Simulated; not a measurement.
ZrMo (CsCl type, Pm-3m) at seven volumes, DFT-PBEsol with PAW potentials, scaled uniformly. One row is withheld.

```tsv
V (Å³/atom)	P (GPa)
16.343	18.15
16.882	11.22
17.421	5.22
17.960	0.00
18.498	-4.53
19.037	-8.44
19.576	?
```

Fit the shown pressures and predict the withheld one.

Third-order Birch–Murnaghan: P = (3/2)B₀(x^(7/2) − x^(5/2))[1 + (3/4)(B′ − 4)(x − 1)] with x = (V₀/V)^(2/3). Least squares on the six rows gives V₀ = 17.960 Å³/atom, B₀ = 161.6 GPa, B′ = 3.70. At V = 19.576, x = 0.9442 and P = -11.87 GPa. The run itself gave -11.82 GPa.

The start of the workflow was typed in or built on a structure type; neither database checked (COD, Materials Project) lists it. Its standing as an ambient phase is unchecked. The PBEsol relaxation kept the symmetry of its start; whether a distortion lowers the energy is not shown. The run is not spin-polarised.

Potentials: the earlier of the program's two PAW sets. The files were generated under PBE; for other functionals the program regenerates the frozen cores, and for LDA and PBEsol the local potential too.
